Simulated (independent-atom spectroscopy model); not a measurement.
Calculated thin-foil intensities (RBEB ionisation, xraylib yields and rates) for an ideal detector. Only a fixed set of main lines is modelled (Kα, Kβ; from Sc Lℓ, Lη, Lα, Lβ1-4,6,15, Lγ1-3; from Gd Mα and Mβ, which are rough), and Siegbahn partners within 80 eV are merged at their weighted mean. Lines under 0.5 % are left out. Conditions: 80 keV beam, spectrum up to 20 keV.

Q: Which composition gives this spectrum?

```csv
energy (keV),relative intensity
0.556,2.4
0.568,0.70
0.637,18.0
0.648,5.6
0.720,1.1
0.743,7.4
0.760,1.9
0.851,100.0
0.868,27.5
0.940,5.3
1.405,31.5
1.449,10.8
5.895,24.2
6.151,0.94
6.490,3.2
6.944,21.7
7.472,88.2
7.745,1.8
7.811,9.3
7.939,2.4
8.189,3.7
8.265,12.0
9.088,1.6
9.412,1.0
```

In this model the signal per atom, relative to the largest, is 0.768 for the peak at 5.895, 0.793 for the peak at 0.851, 1.00 for the peak at 1.405.

A. Er₂Mn₃Ni₄
B. ErMnNi₄
C. Er₂MnNi₂
D. Er₂Mn₃Ni₅

A: B. Assignments: 0.556 Mn Lℓ, 0.568 Mn Lη, 0.637 Mn Lα1,2, 0.648 Mn Lβ1, 0.720 Mn Lβ3,4, 0.743 Ni Lℓ, 0.760 Ni Lη, 0.851 Ni Lα1,2, 0.868 Ni Lβ1, 0.940 Ni Lβ3,4, 1.405 Er Mα1,2, 1.449 Er Mβ, 5.895 Mn Kα1,2, 6.151 Er Lℓ, 6.490 Mn Kβ1,3, 6.944 Er Lα1,2, 7.472 Ni Kα1,2, 7.745 Er Lβ4, 7.811 Er Lβ1, 7.939 Er Lβ3, 8.189 Er Lβ2,15, 8.265 Ni Kβ1,3, 9.088 Er Lγ1, 9.412 Er Lγ2,3. Intensity over signal per atom gives Mn 24.2/0.768 ≈ 32, Ni 100.0/0.793 ≈ 130, Er 31.5/1.00 ≈ 32, in the ratio 1 : 4 : 1.
